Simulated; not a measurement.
The relaxed structure here is a generated cell of CdO: the first start was made by placing the elements on the sites of a structure type, and the end was not matched to a known phase here, so it may be hypothetical. Known forms of CdO include space group No. 225.

One stationary structure of CdO. Computed with PBEsol (plane waves to 420 eV, PAW, scalar-relativistic).

```xyz
4
Lattice="3.2921 0.0000 0.0000 0.0000 3.2921 0.0000 0.0000 0.0000 5.8441" Properties=species:S:1:pos:R:3 pbc="T T T"
Cd     0.0000     1.6461     0.0000
Cd     1.6461     0.0000     2.9221
O      0.0000     0.0000     1.4610
O      0.0000     0.0000     4.3831
```

Q: Determine the symmetry and give the standard cell with its independent sites.

A: Space group P4₂/mmc (No. 131); a = b = 3.292 Å, c = 5.844 Å, α = β = γ = 90.00°

```json
[
 {"atom": "Cd", "site": "2c", "symmetry": "mmm.", "x": "0.0000", "y": "0.5000", "z": "0.0000"},
 {"atom": "O", "site": "2e", "symmetry": "-4m2", "x": "0.0000", "y": "0.0000", "z": "0.2500"}
]
```

Q: Give the shortest distances between elements (the closest pairs, up to four, under 3.6 Å).

A: Cd–O 2.20 Å; O–O 2.92 Å; Cd–Cd 3.29 Å.

```yaml
volume_per_atom: 15.83 Å³
band_gap: no gap (metallic)
Density of states at the Fermi level: about 0.10 states/eV/atom (0.05 eV Fermi–Dirac broadening, 14×14×8 k-mesh)
```

No spin polarisation in the result.

The run could not lower the symmetry of its start; a shaken copy of this end point relaxes with PBEsol to Fm-3m (No. 225), 0.23 eV/atom lower.
